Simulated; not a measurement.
TiTe₂ in space group P4_2/mnm (No. 136; Ti on 2a, Te on 4f), the unnamed program at the PBEsol level (PAW), all energies at zero smearing, with the estimated change up to a 700 eV cutoff added, with one set of potentials and settings (totals compare only within such a set). Cell of 6 atoms (2 Ti, 4 Te): -32557.764 eV.

| element | reference phase | E (eV/atom) |
|---|---|---|
| Ti | P6/mmm, 3 atoms in the cell | -2473.9163 |
| Te | P3_121, 3 atoms in the cell | -6901.6024 |

Formation energy per atom, worked out: (-32557.764 − 2×(-2473.9163) − 4×(-6901.6024))/6 = -0.587 eV/atom (-57 kJ per mol of atoms), at 0 K, without zero-point energy or fitted corrections.

A made-up cell: these elements were put on the sites of a structure type; neither database checked (COD, Materials Project) lists it. COD files the formula under space group No. 164. Its standing as an ambient phase is unchecked. The cell was relaxed with PBEsol under the symmetry of its start; whether a distortion lowers the energy is not shown. No spin polarisation was allowed. The references are the lowest solids computed at this level, not always the standard phases. Spin–orbit coupling is left out wherever it is not named.

Potentials: the earlier of the program's two PAW sets. The files were generated under PBE; for other functionals the program regenerates the frozen cores, and for LDA and PBEsol the local potential too.
